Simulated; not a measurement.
Input:

BPO$_{4}$:
Space group I-4 (No. 82); a = b = 4.434 Å, c = 6.709 Å, α = β = γ = 90.00°

| atom | site | symmetry | x | y | z |
|---|---|---|---|---|---|
| B | 2d | -4.. | 0.5000 | 0.0000 | 0.2500 |
| P | 2a | -4.. | 0.0000 | 0.0000 | 0.0000 |
| O | 8g | 1 | 0.2589 | 0.1326 | 0.1270 |
(The calculation used a cell of 6 atoms; values per cell refer to that cell.)

This is the PBE-relaxed structure.

### Question
All from DFT-PBE with PAW potentials, unless another level is named. Predict the band gap.

### Answer
7.25 eV (indirect).

### Question
And the smallest direct gap on the standard path?

### Answer
7.40 eV.

### Question
And the formation energy from the elements (no fitted shifts)?

### Answer
-2.27 eV/atom.

### Question
Predict the conduction-band minimum.

### Answer
at Γ.

### Question
What about the valence-band maximum?

### Answer
at M.

The first step of the workflow began from a Materials Project structure, measured or hypothetical; the Crystallography Open Database files this formula in space group No. 82, but the cells were not matched. Its standing as an ambient phase is unchecked. Symmetry was held in the PBE relaxation; whether a distortion lowers the energy is not shown. The references are the lowest solids computed at this level, not always the standard phases (solids in place of the gases).

Potentials: the earlier of the program's two PAW sets.
